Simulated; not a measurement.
Trial structure of In2Sb, not yet relaxed:

```yaml
crystal:
  lattice:
    - [4.42241, 0.00000, 0.00000]
    - [0.00000, 4.42241, 0.00000]
    - [0.00000, 0.00000, 4.29766]
  atoms:
    - { symbol: In, position: [0.00000, 0.50000, 0.87432] }
    - { symbol: In, position: [0.50000, 0.00000, 0.12568] }
    - { symbol: Sb, position: [0.00000, 0.00000, 0.50000] }
```

These are results of an electronic-structure code, DFT PBE, scalar-relativistic, plane waves, PAW, not measurements. Plane waves to 420 eV, a k mesh through Γ of 4×4×4 on the computed 3-atom cell and Gaussian smearing (0.10 eV); no spin polarisation.

Energies over the elements count from the elements' standard structures at the same level, with no fitted energy shifts.

Q: Estimate its pressure, forces and energy as it stands.

A: The pressure is 9.5 GPa (the mean over three directions, positive in compression), the largest force is 1.20 eV/Å, and the energy is +0.33 eV/atom against the elements. The shortest distance is 2.73 Å.

Q: Is it a good guess?

A: A rough one: relaxing gains about 0.24 eV/atom (the start's value is from the coarse mesh, so the gain is rough) in 13 ionic steps and ends at +0.09 eV/atom on the finer mesh. The symmetry goes from P-4m2 (No. 115) to P4/mmm (No. 123). The volume per atom grows by 11.7 %, from 28.0 to 31.3 Å³. The shortest distance goes from 2.73 Å (In–Sb) to 3.20 Å (In–Sb). Conventional cell: a = 4.601 Å, c = 4.436 Å. Around In lie 4 Sb at 3.20 Å and 4 In at 3.25 Å; Sb is surrounded by 8 In at 3.20 Å.

The last run used a 10×10×10 mesh for its 3-atom cell and Gaussian smearing of 0.10 eV. These runs have no spin–orbit coupling, which can matter for Sb. The relaxation can't lower the symmetry of the start, and the grade says only how near the guess is to its own end. A structure relaxed within its symmetry needn't be a true minimum. Another cell of In2Sb relaxed alike, in P6_3/mmc (a Materials Project cell), lies 89 meV/atom lower, so this cell isn't the stable form at this level.

Wall time of the runs, where recorded: PBE single point (3 atoms), 3.6 s; PBE cell relaxation (3 runs, 3 to 6 atoms), 16 s to 5 min each. They ran on one thread of Intel Xeon at 2.7 GHz. Launch command: `dft run input.yaml --threads 1 --pin off --max-ram 2560MiB --backend cpu --events-out ev --progress --plain --runs-dir out`. Each time covers all that its run computed. The hosts were shared with other jobs. The program was a development build.
